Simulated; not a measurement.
Y$_{2}$N (anti-CdI2 type), relaxed and computed with several functionals (plane waves, PAW).

| functional | a (Å) | c (Å) | V (Å³/atom) | ΔH_f (eV/atom) | B₀ by P(V) fit (GPa) |
|---|---|---|---|---|---|
| PBEsol | 3.464 | 5.929 | 20.53 | -1.16 | 75.6 |
| r²SCAN | 3.515 | 5.963 | 21.27 | -1.20 | 77.3 |
| PBE | 3.511 | 5.975 | 21.26 | -1.04 | 72.3 |

Constructed cells (a structure type filled with these elements, in neither database checked): Y2N, anti-CdI2 type. All cells were relaxed under the symmetry of their starts (and spin orders); stability against distortions was not tested throughout. Rows with no word on spin ran without spin polarisation. Spin–orbit coupling is left out wherever it is not named.

Potentials: the earlier of the program's two PAW sets. The files were generated under PBE; for other functionals the program regenerates the frozen cores, and for LDA and PBEsol the local potential too.

The program is a plane-wave DFT code.

Formation energies count from the lowest solids of the elements computed at the same level, not from gases.
